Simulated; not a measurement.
Structure from Materials Project entry mp-30825 (possibly hypothetical), not relaxed further.

An input for PaRh₃ and the output that it gave: DFT, LDA, all-electron LAPW, scalar-relativistic.

```yaml
crystal:
  lattice:
    - [4.03072325, 0.0, 0.0]
    - [0.0, 4.03072325, 0.0]
    - [0.0, 0.0, 4.03072325]
  atoms:
    - { symbol: Pa, position: [0.0, 0.0, 0.0] }
    - { symbol: Rh, position: [0.5, 0.0, 0.5] }
    - { symbol: Rh, position: [0.0, 0.5, 0.5] }
    - { symbol: Rh, position: [0.5, 0.5, 0.0] }
kpoints:
  mp_grid: { grid: [10, 10, 10] }
  band_path:
    path:
      - [0.0, 0.0, 0.0]
      - [0.0, 0.5, 0.0]
      - [0.5, 0.5, 0.0]
      - [0.0, 0.0, 0.0]
      - [0.5, 0.5, 0.5]
      - [0.0, 0.5, 0.0]
      - [0.5, 0.5, 0.5]
      - [0.5, 0.5, 0.0]
    npoints: 8
scf:
  occupations: { method: fermi_dirac, width: 0.08 }
hamiltonian:
  xc: lda
  pseudopotentials: { kind: all_electron, lapw: { basis_error: 0.001 } }
output:
  forces: true
  stress: true
  eigenvalues: true
  populations: true
  dos: { projected: true, de: 0.2, e_range: [-14, 8] }
```

Output:

```
Pa: projections on atomic orbitals take those of the free atom 1s2 2s2 2p6 3s2 3p6 3d10 4s2 4p6 4d10 4f14 5s2 5p6 5d10 5f2 6s2 6p6 6d1 7s2, of charge +0.00 (hamiltonian.pseudopotentials.projection_atoms)
Rh: projections on atomic orbitals take those of the free atom 1s2 2s2 2p6 3s2 3p6 3d10 4s2 4p6 4d8 5s1, of charge +0.00 (hamiltonian.pseudopotentials.projection_atoms)
LAPW: plane waves up to 8.226 Å⁻¹, error target 1.0e-3 eV per atom; small_component_spin mean_spin; Rh in spheres of 1.388 Å, 27 of its electrons in bands, Dirac shells []; Pa in spheres of 1.462 Å, 31 of its electrons in bands, Dirac shells []
Engine: dft
Pseudopotentials: kind: all_electron
Pseudopotential: Pa, LAPW, valence charge 31, Koelling and Harmon's equation, gaussian nucleus
Pseudopotential: Rh, LAPW, valence charge 27, Koelling and Harmon's equation, gaussian nucleus
Functional definition: SPW92
  exchange = slater_x
  correlation = pw_c
Crystal: 4 atoms, lattice volume = 65.486 Å³
Basis set: ecut = 257.8196629056076 eV, 619 PW (Γ), exchange–correlation at level 2
Bands: 68, of which v1, the nominal top of the filled ones, is band 56 counted from 1 (55 counted from 0)
Symmetry: 48 space group operations
Space group: Pm-3m (ITA 221), of the structure as read, at distance tolerance 4.0e-5 Å
k-points: 56 of 1000
Non-local potential: Pa, projectors of the file, none
Non-local potential: Rh, projectors of the file, none
Initial density: superposition of atomic densities (chi_scale 0.1, normalization cell, long waves kept (reshape's long-wave potential 0.00 eV rms))
Initial wavefunctions: plane waves of lowest kinetic energy (no species holds an atomic orbital)
Functional: x = slater, c = lda
iter 1 solved again at ethr=7.94e-4 eV; its pass at ethr=1.00e-1 eV (dr2=8.89e-1 eV) is discarded
SCF iter   1: F=—  HF=-1129726.214938 eV  |F-HF|=—  |Δ(HF+E_count)|=         —  Δρ=3.96e-2  dr2=8.89e-1  ethr=7.94e-4  ⟨swp⟩=2.1  Hψ=24136  notcnv=0
preconditioner: auto → Kerker (q_TF=auto, 2.984 Å⁻¹)  [metal: Δε(μ)=0.007 eV  Ē_g=8.369 eV  σ=0.080 eV  W_gap=0.02  n_scr=26 (ndim 8)  ℏωp=28.3 eV  f_vac=0.000  D(μ)=2.30/eV (n_scr^D=18)]
SCF iter   2: F=—  HF=-1129723.081641 eV  |F-HF|=—  |Δ(HF+E_count)|=    3.13e0  Δρ=1.33e-2  dr2=1.82e-1  ethr=7.94e-4  ⟨swp⟩=2.9  Hψ=12009  notcnv=0
SCF iter   3: F=—  HF=-1129722.976778 eV  |F-HF|=—  |Δ(HF+E_count)|=   1.05e-1  Δρ=1.57e-2  dr2=3.37e-1  ethr=1.63e-4  ⟨swp⟩=2.0  Hψ=11034  notcnv=0
SCF iter   4: F=—  HF=-1129722.896613 eV  |F-HF|=—  |Δ(HF+E_count)|=   8.02e-2  Δρ=9.54e-3  dr2=8.03e-2  ethr=1.63e-4  ⟨swp⟩=2.0  Hψ=10538  notcnv=0
SCF iter   5: F=—  HF=-1129722.877492 eV  |F-HF|=—  |Δ(HF+E_count)|=         —  Δρ=4.45e-3  dr2=1.72e-2  ethr=7.17e-5  ⟨swp⟩=2.0  Hψ=10469  notcnv=0
the basis was enlarged: its passes take 1.1 MiB over the memory plan, 1 of 1 planned eigensolver slots
SCF iter   6: F=—  HF=-1129722.879585 eV  |F-HF|=—  |Δ(HF+E_count)|=   2.09e-3  Δρ=3.66e-3  dr2=2.08e-2  ethr=1.54e-5  ⟨swp⟩=2.0  Hψ=11245  notcnv=0
SCF iter   7: F=—  HF=-1129722.876354 eV  |F-HF|=—  |Δ(HF+E_count)|=   3.23e-3  Δρ=1.73e-3  dr2=4.96e-3  ethr=1.54e-5  ⟨swp⟩=2.0  Hψ=10409  notcnv=0
iter 8 solved again at ethr=1.61e-7 eV; its pass at ethr=4.43e-6 eV (dr2=1.80e-4 eV) is discarded
SCF iter   8: F=—  HF=-1129722.875373 eV  |F-HF|=—  |Δ(HF+E_count)|=   9.80e-4  Δρ=3.20e-4  dr2=1.80e-4  ethr=1.61e-7  ⟨swp⟩=2.0  Hψ=19018  notcnv=0
SCF iter   9: F=—  HF=-1129722.875365 eV  |F-HF|=—  |Δ(HF+E_count)|=   8.24e-6  Δρ=2.00e-4  dr2=7.74e-5  ethr=1.61e-7  ⟨swp⟩=2.0  Hψ=11245  notcnv=0
SCF iter  10: F=—  HF=-1129722.875354 eV  |F-HF|=—  |Δ(HF+E_count)|=   1.06e-5  Δρ=6.53e-5  dr2=7.80e-6  ethr=6.91e-8  ⟨swp⟩=2.0  Hψ=11245  notcnv=0
SCF iter  11: F=—  HF=-1129722.875353 eV  |F-HF|=—  |Δ(HF+E_count)|=   1.20e-6  Δρ=1.82e-5  dr2=3.61e-7  ethr=6.97e-9  ⟨swp⟩=2.0  Hψ=11245  notcnv=0
SCF iter  12: F=—  HF=-1129722.875353 eV  |F-HF|=—  |Δ(HF+E_count)|=   5.31e-8  Δρ=1.33e-5  dr2=2.39e-7  ethr=3.22e-10  ⟨swp⟩=2.4  Hψ=11266  notcnv=0
SCF iter  13: F=-1129722.875353 eV  HF=-1129722.875353 eV  |F-HF|=4.66e-9  |Δ(HF+E_count)|=   5.36e-8  Δρ=1.48e-6  dr2=1.29e-9  ethr=2.13e-10  ⟨swp⟩=2.0  Hψ=11245  notcnv=0
SCF 1 converged in 13 iterations: F = -1129722.875353 eV  dr2 = 1.29e-9
NSCF: frozen V_eff on 57 k-points
SCF converged after 13 iterations
Free energy (F): -1129722.875353 eV
Harris-Foulkes:  -1129722.875353 eV  (|F-HF|=4.66e-9)
Internal energy: -1129722.799925 eV  (E = F + TS)
E sigma→0 (E₀):  -1129722.837639 eV
Entropy (-TS):   -0.075428 eV (-18.857 meV/atom)
Fermi energy:    25.199076 eV
--- Per-component energies (eV) ---
  E_band       = -10299.346620
  E_kinetic    = 1293420.561395
  E_xc         = -23283.550983
  E_electrostatic = -2399859.810337  (all electrons and nuclei)
  E_smearing   = -0.075428  (= −TS)
  E_closure    = 0.000000  (closes the sum)
  E_atoms      = -1129683.802385  (free atoms, spherical and without spin; not in F)
  Σ components = -1129722.875353   (vs F -1129722.875353, Δ=0.00e0)
  Basis errors (estimates in eV, not in F): energy 2.1e-4 per atom: plane waves 1.8e-4 (9.1e-5 summed), levels above the bands 2.1e-25, relativity 8.9e-9, radial functions 3.1e-5, core shells 6.3e-7; eigenvalues (radial functions only) 7.3e-7; not estimated: angular momenta, meshes, grids; target (lapw.basis_error) 1.0e-3; muffin-tin radii Rh 1.388 Å, Pa 1.462 Å
--- Forces (eV/Å), atoms counted from 1 ---
  atom   1  Pa    -0.00000000     0.00000000    -0.00000000
  atom   2  Rh     0.00000000     0.00000000     0.00000000
  atom   3  Rh     0.00000000    -0.00000000     0.00000000
  atom   4  Rh     0.00000000    -0.00000000    -0.00000000
  max |Σ_I F_I| component: 4.86e-30 eV/Å
--- Stress (GPa, compression-positive) ---
       -9.565628      -0.000000       0.000000
       -0.000000      -9.565628       0.000000
        0.000000       0.000000      -9.565628
  P = ⅓ Tr σ = -9.5656 GPa (-95.656 kbar)
--- Band table (eV; the first three rows and the last of 56) ---
  k-point 0: bands = ["-271.4025", "-271.4025", "-271.4025", "-271.3841", "-271.3841", "-271.3841", "-271.3567", "-271.3567", "-271.3567", "-271.3567", "-271.3567", "-271.3567", "-271.2955", "-271.2955", "-271.2955", "-266.1656", "-168.7098", "-168.7098", "-168.7098", "-64.9207", "-64.9207", "-64.9130", "-64.9130", "-64.9130", "-52.9504", "-52.8959", "-52.8959", "-21.0444", "-21.0444", "-21.0444", "-20.9150", "-20.9150", "-20.9150", "-20.7193", "-20.7193", "-20.7193", "-16.4206", "7.1957", "7.1957", "7.1957", "18.5226", "19.4418", "19.4418", "20.2312", "20.2312", "20.2312", "20.4074", "22.8648", "22.8648", "22.8648", "24.5983", "24.5983", "25.3245", "25.8356", "25.8356", "25.8356", "26.1758", "26.1758", "26.1758", "26.1804", "26.1804", "26.1804", "26.4584", "29.6155", "29.6155", "30.5698", "30.5698", "30.5698"]
  k-point 1: bands = ["-271.4025", "-271.4025", "-271.4025", "-271.3841", "-271.3841", "-271.3841", "-271.3567", "-271.3567", "-271.3567", "-271.3567", "-271.3567", "-271.3567", "-271.2955", "-271.2955", "-271.2955", "-266.1656", "-168.7098", "-168.7098", "-168.7098", "-64.9207", "-64.9207", "-64.9130", "-64.9130", "-64.9130", "-52.9492", "-52.8971", "-52.8959", "-21.0405", "-21.0405", "-21.0403", "-20.9162", "-20.9162", "-20.9154", "-20.7261", "-20.7219", "-20.7219", "-16.4157", "7.1290", "7.1863", "7.1863", "18.6887", "19.5348", "19.5772", "20.2762", "20.3334", "20.3334", "20.4883", "22.7715", "22.9088", "22.9088", "24.5087", "24.5432", "25.1865", "25.4113", "25.4113", "25.8360", "26.1116", "26.2071", "26.2071", "26.2973", "26.4294", "26.4294", "26.5139", "29.0187", "29.5216", "30.3515", "30.3515", "30.8651"]
  k-point 2: bands = ["-271.4025", "-271.4025", "-271.4025", "-271.3841", "-271.3841", "-271.3841", "-271.3567", "-271.3567", "-271.3567", "-271.3567", "-271.3567", "-271.3567", "-271.2955", "-271.2955", "-271.2955", "-266.1656", "-168.7098", "-168.7098", "-168.7098", "-64.9207", "-64.9207", "-64.9130", "-64.9130", "-64.9130", "-52.9458", "-52.9005", "-52.8959", "-21.0296", "-21.0296", "-21.0288", "-20.9198", "-20.9198", "-20.9163", "-20.7451", "-20.7291", "-20.7291", "-16.4028", "6.9609", "7.1617", "7.1617", "19.1244", "19.8028", "19.9585", "20.4081", "20.6310", "20.6310", "20.7261", "22.5208", "23.0305", "23.0305", "24.2733", "24.3269", "24.7266", "24.7266", "24.9376", "25.8369", "25.8494", "26.2955", "26.2955", "26.5448", "26.6518", "26.6586", "26.6586", "28.1462", "29.2644", "29.6999", "29.6999", "30.9984"]
  k-point 55: bands = ["-271.4025", "-271.4025", "-271.4025", "-271.3841", "-271.3841", "-271.3841", "-271.3567", "-271.3567", "-271.3567", "-271.3567", "-271.3567", "-271.3567", "-271.2955", "-271.2955", "-271.2955", "-266.1656", "-168.7098", "-168.7098", "-168.7098", "-64.9206", "-64.9206", "-64.9130", "-64.9130", "-64.9130", "-52.9138", "-52.9138", "-52.9138", "-21.0684", "-21.0684", "-21.0684", "-21.0395", "-20.8167", "-20.8167", "-20.8167", "-20.6851", "-20.6851", "-16.3876", "6.8970", "6.8970", "6.8970", "19.8057", "19.8057", "19.8057", "20.7830", "22.3216", "22.3216", "22.3216", "23.0022", "23.0022", "23.0022", "23.1788", "23.1788", "24.6132", "25.4452", "25.4452", "25.4452", "26.0910", "26.0910", "26.0910", "26.5499", "26.5499", "26.5499", "27.8236", "28.5391", "28.5391", "28.5391", "29.3838", "29.3838"]
--- Löwdin populations: 4 sites ---
  site symbol       q [e]
     0     Pa     91.7418
     1     Rh     44.6941
     2     Rh     44.6941
     3     Rh     44.6941
  spilling = 0.000778 (of n_electrons = 226.000000)
```

Where the f shell is localised, expect the real compound to differ from this run without U.

Time and hardware: a run of the calculation behind this (4 atoms in its input) took 1.8 min of wall time on one thread (processor not recorded). The program was a development build.
